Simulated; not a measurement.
**CrB-type RaSe**

Computed with an electronic-structure code (plane waves, PAW, 600 eV cutoff): PBEsol, scalar-relativistic, no spin polarisation, 6×6×6 k-mesh, Gaussian smearing of 0.05 eV. The datasets are the program's generated set soft_2.

```cif
data_structure
_symmetry_space_group_name_H-M 'Cmcm'
_symmetry_Int_Tables_number 63
_cell_length_a 4.3021
_cell_length_b 12.5097
_cell_length_c 5.2141
_cell_angle_alpha 90.000
_cell_angle_beta 90.000
_cell_angle_gamma 90.000
_cell_volume 280.61
loop_
_atom_site_label
_atom_site_type_symbol
_atom_site_symmetry_multiplicity
_atom_site_Wyckoff_symbol
_atom_site_fract_x
_atom_site_fract_y
_atom_site_fract_z
_atom_site_occupancy
Ra1 Ra 4 c 0.50000 0.61811 0.25000 1
Se1 Se 4 c 0.50000 0.88092 0.25000 1
```

This is a trial structure: the heavier alkaline earths' oxides and chalcogenides take the rock-salt structure.

The cell above was scaled in volume, and shape and atoms were relaxed at each volume within its symmetry. Energies are counted from the cell above.

The cell is relaxed to zero pressure at this level.

```csv
V (Å³/atom),ΔE (meV/atom),P from the stress (GPa)
33.673,6.44,1.55
34.375,1.52,0.73
35.076,0.00,-0.01
35.778,1.47,-0.67
36.479,5.48,-1.18
```

Task: Do the energies and the pressures agree? Compare −ΔE/ΔV between neighbouring points (1 meV/Å³ = 0.1602 GPa) with the mean of their pressures.

Result: 
| interval (Å³/atom) | −ΔE/ΔV (GPa) | mean P (GPa) |
| --- | --- | --- |
| 33.67 to 34.37 | 1.1 | 1.1 |
| 34.37 to 35.08 | 0.3 | 0.4 |
| 35.08 to 35.78 | -0.3 | -0.3 |
| 35.78 to 36.48 | -0.9 | -0.9 |
They differ by 0.02 GPa at most.

Task: What do the two routes give for V0, B0 and B0′?

Result: A third-order Birch–Murnaghan fit of the energies: V0 = 35.07 Å³/atom, B0 = 34 GPa, B0′ = 6.2. A polynomial of P in ln V, with B = −dP/d ln V at P = 0: V0 = 35.06 Å³/atom, B0 = 35 GPa, B0′ = 6.2.

B0·V0 = 33.8 GPa × 35.07 Å³ = 7.41 eV/atom sets the scale: near the minimum ΔE ≈ ½ B0 V0 x², with x = V/V0 − 1, and a pressure of 0.3 GPa squeezes the volume by about 1 %. At the ends of the curve: x = −4.0 % predicts 5.8 meV/atom and the run gives 6.4; x = +4.0 % predicts 6.0 meV/atom and the run gives 5.5. The lopsidedness is anharmonic: atoms resist being pushed together more than being pulled apart.

 Spin–orbit coupling, which matters for such heavy elements, is left out.

Wall-clock times with 4 atoms in the input, where recorded: PBEsol fixed-volume relaxation (4 runs), 19 to 28 s each; PBEsol single point, 26 s. They ran on 4 threads of Intel Xeon 6975P-C (Granite Rapids). Launch command: `dft run input.yaml --threads 4 --pin off --max-ram 4096MiB --backend cpu --events-out ev --progress --plain --runs-dir out`. This isn't a like-for-like benchmark. The hosts were shared, and the program was a development build.
